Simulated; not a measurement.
One crystal and one scan (scan of one atom of the cell) at two levels, PBE (plane waves to 420 eV, PAW, scalar-relativistic) and r2SCAN (plane waves to 500 eV, PAW, scalar-relativistic), each from its own relaxed cell and on its own mesh. The cell shown is that of PBE.

Starting cell, NbN (rock salt):

```xyz
2
Lattice="0.0000 2.2106 2.2106 2.2106 0.0000 2.2106 2.2106 2.2106 0.0000" Properties=species:S:1:pos:R:3 pbc="T T T"
N      0.0000     0.0000     0.0000
Nb     2.2106     2.2106     2.2106
```

Scan: atom 2 (Nb, nearest neighbour N at 2.211 Å; its periodic images, 3.1 Å or more away, move with it) is displaced along Cartesian [110], direction (0.707, 0.707, 0.000) in Cartesian axes, by s. The other atoms stay.

Energies are smeared free energies. NbN is run without spin polarisation. NbN was relaxed with its symmetry unable to fall. The PAW data are the program's earlier set. This is a high-temperature form of NbN. With partly filled bands, energies and forces of such displacements shift with the k mesh and the smearing. Both scans cover s from -0.660 to 0.660 Å.

ΔE (meV/cell), each from the undisplaced structure of its own level:

```json
[
 {"s (Å)": "-0.660", "PBE": "2023", "r2SCAN": "2103"},
 {"s (Å)": "-0.528", "PBE": "1244", "r2SCAN": "1294"},
 {"s (Å)": "-0.396", "PBE": "663", "r2SCAN": "689"},
 {"s (Å)": "-0.264", "PBE": "272", "r2SCAN": "withheld"},
 {"s (Å)": "-0.132", "PBE": "60", "r2SCAN": "63"},
 {"s (Å)": "0.000", "PBE": "0", "r2SCAN": "0"},
 {"s (Å)": "0.132", "PBE": "60", "r2SCAN": "63"},
 {"s (Å)": "0.264", "PBE": "272", "r2SCAN": "withheld"},
 {"s (Å)": "0.396", "PBE": "663", "r2SCAN": "689"},
 {"s (Å)": "0.528", "PBE": "1244", "r2SCAN": "1294"},
 {"s (Å)": "0.660", "PBE": "2023", "r2SCAN": "2103"}
]
```

Question: Estimate the r2SCAN value at -0.264 from the PBE value there and the ratio of the two levels in the two nearest given rows on that side of the minimum.

Answer: At -0.396 and -0.132 the ratio r2SCAN/PBE averages 1.045, which gives 1.045 × 272 = 284 meV/cell. The calculation gives 284 meV/cell, +4.4 % against PBE.

(For displaced atoms, the force is minus the slope of the energy, and its curvature is a force constant, which sets phonon frequencies.)
